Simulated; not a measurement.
**Question.** Monolayer FSi (capped honeycomb (chair)-type, P-3m1 in the vacuum cell, 4 atoms) is relaxed with plane-wave PAW r²SCAN+D4. What in-plane lattice and thickness result?

**Answer.** a = 3.921 Å; 3.93 Å between the outermost nuclei.

Valence-band maximum: at Γ. Conduction-band minimum: at Γ. Ionisation potential (Kohn–Sham): 6.50 eV. Electron affinity (Kohn–Sham): 5.68 eV. Electron effective mass, in the valley at Γ: 0.18 mₑ. Hole effective mass, in the valley at Γ: band 1: 0.62 mₑ; band 2: 0.11 mₑ. HSE06 gap on the r²SCAN+D4 cell: 1.48 eV. HSE06 ionisation potential: 6.93 eV. Bader charges: Si +0.87, F -0.87 e.

The layer was typed in or built on a layer type; whether it exists free-standing was not checked. Symmetry was held in the r²SCAN+D4 relaxation; whether a distortion lowers the energy is not shown.

Potentials: the later of the program's two PAW sets.
